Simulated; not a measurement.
GePt:
```xyz
8
Lattice="5.7385 0.0000 0.0000 0.0000 3.7157 0.0000 0.0000 0.0000 6.0653" Properties=species:S:1:pos:R:3 pbc="T T T"
Pt     2.8745     0.9289     4.1901
Pt     0.0053     0.9289     4.9079
Pt     2.8639     2.7868     1.8752
Pt     5.7332     2.7868     1.1574
Ge     3.9283     0.9289     0.5402
Ge     1.0591     0.9289     2.4924
Ge     1.8102     2.7868     5.5251
Ge     4.6794     2.7868     3.5729
```

Relaxed with PBEsol. Special points in fractions of this cell's reciprocal vectors: Γ (0.000, 0.000, 0.000); X (0.500, 0.000, 0.000); S (0.500, 0.500, 0.000); Y (0.000, 0.500, 0.000); Z (0.000, 0.000, 0.500); U (0.500, 0.000, 0.500); R (0.500, 0.500, 0.500); T (0.000, 0.500, 0.500).

**Question.** List the band energies nearest the Fermi level at these points for PBEsol in a plane-wave PAW code.

**Answer.** In eV from the Fermi level; about four levels below and three above (degenerate sets whole), none deeper than 8.9 eV; points with the same levels are listed once.

```
k                    below                above
-  -----------------------  -------------------
Γ  -2.46 -1.60 -1.45 -1.01       0.60 0.89 2.95
X  -2.50 -2.50 -0.04 -0.04  1.20 1.20 2.21 2.21
S  -1.96 -1.96 -1.96 -1.96  0.61 0.61 0.61 0.61
Y  -1.65 -1.65 -0.19 -0.19  2.02 2.02 2.18 2.18
Z  -1.89 -1.89 -0.02 -0.02  1.00 1.00 1.85 1.85
U  -2.89 -2.89 -1.40 -1.40  0.66 0.66 1.77 1.77
R  -2.51 -2.51 -2.51 -2.51  2.45 2.45 2.45 2.45
T  -2.55 -2.55 -2.19 -2.19  0.44 0.44 1.04 1.04
```

Space group Pnma. Symmetry was held in the PBEsol relaxation. The run is not spin-polarised. Scalar-relativistic: spin–orbit coupling is off unless named, which matters more the heavier the elements.

Potentials: the later of the program's two PAW sets.
